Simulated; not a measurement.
Pt:
```xyz
1
Lattice="2.5223 0.0000 0.0000 0.0000 2.5223 0.0000 0.0000 0.0000 26.0000" Properties=species:S:1:pos:R:3 pbc="T T F"
Pt     0.0000     0.0000    13.0000
```
Free-standing layer in the xy plane with vacuum along z and no interaction between images.

Relaxed with PBE. Special points in fractions of this cell's reciprocal vectors: M (0.500, 0.500, 0.000); Γ (0.000, 0.000, 0.000); X (0.000, 0.500, 0.000).

List the band energies nearest the Fermi level at these points for PBE with spin–orbit coupling in a plane-wave PAW code.

In eV from the Fermi level; about four levels below and three above (degenerate sets whole), none deeper than 8.9 eV; … stands for higher levels left out; points with the same levels are listed once.

```json
[
 {"k": "M", "below": "-2.78 -2.78 -0.17 -0.17", "above": "2.88 2.88 …"},
 {"k": "Γ", "below": "-2.55 -2.55 -0.25 -0.25", "above": "0.03 0.03 1.16 1.16"},
 {"k": "X", "below": "-1.62 -1.62 -1.06 -1.06", "above": "0.49 0.49 1.67 1.67"}
]
```

Space group P4/mmm (flat square-type). The layer was typed in or built on a layer type; whether it exists free-standing was not checked. It is flat by the symmetry kept. Symmetry was held in the PBE relaxation; whether a distortion lowers the energy is not shown. The workflow began spin-polarised and lost its moments. The cell computed holds one atom, so no antiferromagnetic order was within reach.

Potentials: the later of the program's two PAW sets.
